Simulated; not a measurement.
Input and command of a plane-wave DFT calculation:

```yaml
crystal:
  lattice:
    - [4.804330585, 0.0, 0.0]
    - [0.0, 4.804330585, 0.0]
    - [0.0, 0.0, 4.804330585]
  atoms:
    - { symbol: Al, position: [0.0, 0.0, 0.0] }
    - { symbol: V, position: [0.5, 0.5, 0.0], spin: 1.82 }
    - { symbol: V, position: [0.5, 0.0, 0.5], spin: 1.82 }
    - { symbol: V, position: [0.0, 0.5, 0.5], spin: 1.82 }
    - { symbol: "N", position: [0.7553510551, 0.7553510551, 0.2446489449], spin: -0.17 }
    - { symbol: "N", position: [0.7553510551, 0.2446489449, 0.7553510551], spin: -0.17 }
    - { symbol: "N", position: [0.2446489449, 0.7553510551, 0.7553510551], spin: -0.17 }
    - { symbol: "N", position: [0.2446489449, 0.2446489449, 0.2446489449], spin: -0.17 }
basis:
  ecutwfc: 500
kpoints:
  mp_grid: { grid: [4, 4, 4] }
hamiltonian:
  xc: r2scan
scf:
  occupations: { method: gaussian, width: 0.1 }
output:
  forces: true
  stress: true
  eigenvalues: true
  populations: true
magnetization:
  spin_polarized: true
relax:
  adjacent_minimum: "off"
  f_tol: 0.05
  max_steps: 60
  cell: { stress_tol: 0.5 }
```

```bash
dft run input.yaml --threads 2 --pin off --max-ram 5120MiB --backend cpu --events-out ev --progress --plain --runs-dir out
```

Processor: Oxide Virtual Turin-like Processor (Zen 5), 2 threads, on a host shared with other jobs.

Q: Estimate time, memory and problem size.

A: About 68 s on 2 threads of Oxide Virtual Turin-like Processor (Zen 5) (shared host), peak memory 0.65 GiB. It solves 43 bands at 10 k points (the mesh reduced by symmetry) with about 2301 plane waves (on the last cell), in 65 SCF iterations over 5 ionic steps.
